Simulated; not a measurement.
The relaxed structure here is a generated cell of TiTe2: the first start was made by placing the elements on the sites of a structure type, and the end was not matched to a known phase here, so it may be hypothetical. Known forms of TiTe2 include space group No. 164.

One stationary structure of TiTe₂. Level of theory: PBE (plane waves to 420 eV, PAW, scalar-relativistic).

```xyz
3
Lattice="0.0000 3.4433 3.4433 3.4433 0.0000 3.4433 3.4433 3.4433 0.0000" Properties=species:S:1:pos:R:3 pbc="T T T"
Ti     0.0000     0.0000     0.0000
Te     1.7217     1.7217     1.7217
Te     5.1650     5.1650     5.1650
```

Determine the symmetry and give the standard cell with its independent sites.

Space group Fm-3m (No. 225); a = 6.8867 Å, b = 6.8867 Å, c = 6.8867 Å, α = 90.00°, β = 90.00°, γ = 90.00°

```
atom  site  symmetry       x       y       z
----  ----  --------  ------  ------  ------
Ti      4a      m-3m  0.0000  0.0000  0.0000
Te      8c      -43m  0.2500  0.2500  0.2500
```

This is the AFLOW prototype AB2_cF12_225_a_c (C1, as in CaF2).

Give the shortest distances between elements (the closest pairs, up to four, under 3.6 Å).

Te–Ti 2.98 Å; Te–Te 3.44 Å.

The volume per atom is 27.22 Å³ and the density is 6.16 g/cm³. The band gap is zero (metallic) and the density of states at the Fermi level is about 1.8 states/eV/atom (0.05 eV Fermi–Dirac broadening, 12×12×12 k-mesh).

No spin polarisation in the result. A magnetic state may lie lower.

The run could not lower the symmetry of its start; a shaken copy of this end point relaxes with PBE to R-3m (No. 166), 0.02 eV/atom lower.
